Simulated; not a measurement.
Harmonic vibrational thermodynamics of AgF (rock salt, space group No. 225) at fixed volume, the unnamed program at the PBE level (PAW). The rows extrapolate the 0 K crystal and know nothing of melting or changes of phase.

| T (K) | F_vib (meV/atom) | S (J/K per mol of atoms) | C_V (J/K per mol of atoms) |
|---|---|---|---|
| 50 | 15.4 | 15.0 | 13.6 |
| 100 | 4.4 | [?] | [?] |
| 200 | [?] | [?] | 23.4 |
| 300 | -80.6 | 51.6 | 24.2 |
| 400 | -137.9 | 58.6 | 24.5 |
| 600 | -270.5 | 68.6 | 24.8 |
| 800 | -420.5 | 75.8 | 24.8 |
| 1000 | [?] | [?] | 24.9 |

Task: Complete the blanks.

Result: 
- 1000, S (J/K per mol of atoms): 81.3
- 1000, F_vib (meV/atom): -583.5
- 100, S (J/K per mol of atoms): 26.7
- 100, C_V (J/K per mol of atoms): 19.9
- 200, F_vib (meV/atom): -31.9
- 200, S (J/K per mol of atoms): 41.9

Space group Fm-3m (rock salt). The workflow started from a Materials Project entry (that database holds measured and hypothetical structures alike); the Crystallography Open Database files this formula in space group No. 225, but the cells were not matched. Whether it is the stable phase at ambient conditions was not checked. Symmetry was held in the PBE relaxation; phonons on a q-mesh show no instability. No spin polarisation was allowed.

Potentials: the later of the program's two PAW sets.
